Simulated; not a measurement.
Data:

TiS2:
```xyz
12
Lattice="0.0000 4.8098 4.8098 4.8098 0.0000 4.8098 4.8098 4.8098 0.0000" Properties=species:S:1:pos:R:3 pbc="T T T"
Ti     3.6073     3.6073     6.0122
Ti     3.6073     6.0122     3.6073
Ti     6.0122     6.0122     6.0122
Ti     6.0122     3.6073     3.6073
S      8.4173     8.4173     8.4173
S      3.6071     6.0124     6.0124
S      6.0120     6.0120     8.4173
S      6.0124     3.6071     6.0124
S      8.4173     6.0120     6.0120
S      3.6071     3.6071     3.6071
S      6.0120     8.4173     6.0120
S      6.0124     6.0124     3.6071
```

This is the PBEsol-relaxed structure.

All from PBEsol in a plane-wave PAW code, unless another level is named. Predict the electronic character.

metallic (no gap).

Next, the density of states at the Fermi level?

0.04 states/eV per atom (mean over ±0.08 eV).

Give the formation energy from the elements (no fitted shifts).

-1.33 eV/atom.

Space group Fd-3m. The workflow started from a Materials Project entry (that database holds measured and hypothetical structures alike); the Crystallography Open Database copy checked does not list it. It is not the phase usual at ambient conditions (space group No. 164). The cell was relaxed with PBEsol under the symmetry of its start; its stability against distortions is not shown here. No spin polarisation was allowed. A small band overlap can be real or an error of a semilocal functional. The references are the lowest solids computed at this level, not always the standard phases.

Potentials: the later of the program's two PAW sets.
